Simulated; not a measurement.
TiWC2: a bulk modulus from differences

The cell was found from a structure generator's guess, not taken from experiment.

All numbers below come from DFT PBE, scalar-relativistic, plane waves, PAW. Settings of the last relaxation (4-atom cell): 420 eV, 16×16×10 k points, Gaussian smearing of 0.10 eV, no spin polarisation.

Space group P4/mmm (No. 123). a = 3.076 Å, b = 3.076 Å, c = 4.328 Å, α = 90.00°, β = 90.00°, γ = 90.00°
```tsv
atom	site	symmetry	x	y	z
Ti	1a	4/mmm	0.0000	0.0000	0.0000
W	1d	4/mmm	0.5000	0.5000	0.5000
C	1b	4/mmm	0.0000	0.0000	0.5000
C	1c	4/mmm	0.5000	0.5000	0.0000
```

The cell was set to several volumes, with shape and atoms relaxed at each where symmetry leaves them free. Pressure is positive in compression, and energies count from the lowest row. No row has a gap on its mesh.

| row | V (Å³/atom) | P (GPa) | ΔE (meV/atom) |
| --- | --- | --- | --- |
| 1 | 9.012 | 52.80 | 181.2 |
| 2 | 9.319 | 36.34 | 96.2 |
| 3 | 9.626 | ? | ? |
| 4 | 9.933 | 10.27 | 9.5 |
| 5 | 10.240 | 0.00 | 0.0 |
| 6 | 10.548 | -8.78 | 8.7 |
| 7 | 10.855 | -16.28 | 33.0 |
| 8 | 11.264 | -24.61 | 85.7 |

Question: Find B = −V·ΔP/ΔV from rows 4 and 6 and from rows 1 and 2, and from the two its slope B′ and its value B0 at zero pressure.

Answer: Rows 4 and 6 give −(9.933 + 10.548)/2 × (-8.78 − (10.27))/(10.548 − 9.933) = 317.2 GPa at a mean pressure of 0.75 GPa. Rows 1 and 2 give −(9.012 + 9.319)/2 × (36.34 − (52.80))/(9.319 − 9.012) = 491.4 GPa at a mean pressure of 44.57 GPa. So B′ = (491.4 − 317.2)/(44.57 − (0.75)) = 3.98 and B0 = 317.2 − 3.98 × (0.75) = 314.2 GPa. A third-order Birch–Murnaghan fit to all the energies gives B0 = 316.0 GPa and B′ = 4.2.

Question: Estimate the pressure and energy of row 3.

Answer: From row 5, V0 = 10.240 × (1 + (0.00)/314.2) = 10.240 Å³/atom. Murnaghan's form P = (B0/B′)·[(V0/V)^B′ − 1] gives (314.2/3.98) × [(10.240/9.626)^3.98 − 1] = 22.03 GPa; the computed pressure is 22.28 GPa, so the estimate is off by -0.25 GPa. The work of compression from row 4, with the mean of the two pressures, gives ΔE = 9.5 + (22.03 + 10.27)/2 × (9.933 − 9.626)/160.2 × 1000 = 40.4 meV/atom (1 eV/Å³ = 160.2 GPa); the computed value is 40.4 meV/atom.

These runs have no spin–orbit coupling, which can matter for W. All volumes keep the k mesh of the relaxed cell. A later test with randomly moved atoms came back to the same energy, though modes that don't fit the test's cell weren't probed.

Wall-clock times with 4 atoms in the input, where recorded: PBE fixed-volume relaxation (7 runs), 23 to 35 s each; PBE cell relaxation, 51 s. They ran on one thread of Intel Xeon 6975P-C (Granite Rapids). Launch command: `dft run input.yaml --threads 1 --pin off --max-ram 2560MiB --backend cpu --events-out ev --progress --plain --runs-dir out`. Each time covers all that its run computed. The hosts were shared, so the times are rough. The program was a development build.
